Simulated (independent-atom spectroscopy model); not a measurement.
Calculated: angle-resolved photoelectron peak ratio of a uniform film on a substrate, with effective attenuation lengths from TPP-2M inelastic mean free paths (nominal band gaps) corrected for elastic scattering by the single-scattering albedo, Dirac-Hartree-Slater cross sections, magic-angle geometry in the dipole approximation. Angles are from the surface normal. Film PbS (7.59 g/cm³) on SrTiO₃ (5.12 g/cm³), photon energy 1486.7 eV, peaks Pb 4d5/2 (film) and O 1s (substrate).

Attenuation lengths: 1.81 nm for the film peak in the film, 1.65 nm for the substrate peak in the film and 1.58 nm in the substrate.

Question: The model is R = R∞·[1 − exp(−d/(L_f cos θ))]/exp(−d/(L_s cos θ)), with L_f and L_s the lengths of the film and substrate peaks in the film, and R∞ = 1.946 the ratio of the two bulk signals. How thick is the film?

| emission angle (°) | film/substrate ratio |
| --- | --- |
| 0 | 7.72 |
| 10 | 7.97 |
| 20 | 8.80 |
| 30 | 10.5 |
| 40 | 14.1 |
| 45 | 17.2 |
| 50 | 22.3 |
| 55 | 31.1 |

Answer: d = 2.7 nm. At normal emission 1 − exp(−d/L_f) = 0.775 and exp(−d/L_s) = 0.195, which gives R ≈ 7.72.
